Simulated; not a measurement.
With PBEsol in a plane-wave PAW code, Hf in the bcc (W type) structure (Im-3m) relaxes to a = 3.491 Å.

Electronic character: metallic (no gap). Gap from PBEsol with spin–orbit coupling: none (metallic).

An equation-of-state fit gives a bulk modulus of 107 GPa. The relaxed-ion elastic constants in GPa are C11 = 80.3, C12 = 119, C44 = 52.6.

This is a known high-temperature phase of the composition, computed here at zero pressure and temperature. The PBEsol relaxation kept the symmetry of its start. At this level the phase is mechanically unstable. No spin polarisation was allowed. As this level gives no gap, shear constants depend on the k-mesh and smearing (Fermi–Dirac, 0.1 eV here). Spin–orbit coupling is left out wherever it is not named.

Potentials: the earlier of the program's two PAW sets. The files were generated under PBE; for other functionals the program regenerates the frozen cores, and for LDA and PBEsol the local potential too.
